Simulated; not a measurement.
GaN:
```xyz
2
Lattice="0.0000 2.1340 2.1340 2.1340 0.0000 2.1340 2.1340 2.1340 0.0000" Properties=species:S:1:pos:R:3 pbc="T T T"
N      0.0000     0.0000     0.0000
Ga     2.1340     2.1340     2.1340
```

Cartesian axes are those of the cell as given.

Question: Give the high-frequency dielectric tensor and the Born effective charge tensors of the independent atoms from DFPT, PBE in a plane-wave PAW code.

Answer: 
ε∞:
```
8.55  0.00  0.00
0.00  8.55  0.00
0.00  0.00  8.55
```
Z* of atom 1 (N), rows: field, columns: displacement, in e:
```
-3.64   0.00   0.00
 0.00  -3.64   0.00
 0.00   0.00  -3.64
```
Z* of atom 2 (Ga), rows: field, columns: displacement, in e:
```
3.64  0.00  0.00
0.00  3.64  0.00
0.00  0.00  3.64
```

Static charges for comparison (Bader): N1 -1.64, Ga2 +1.64 e. Born charges measure polarisation by displacement and can exceed these by far.

Space group Fm-3m (rock salt). This is a known high-pressure phase of the composition, computed here at zero pressure and temperature. The PBE relaxation kept the symmetry of its start; phonons on a q-mesh show no instability. Scalar-relativistic: spin–orbit coupling is off unless named, which matters more the heavier the elements.

Potentials: the later of the program's two PAW sets.
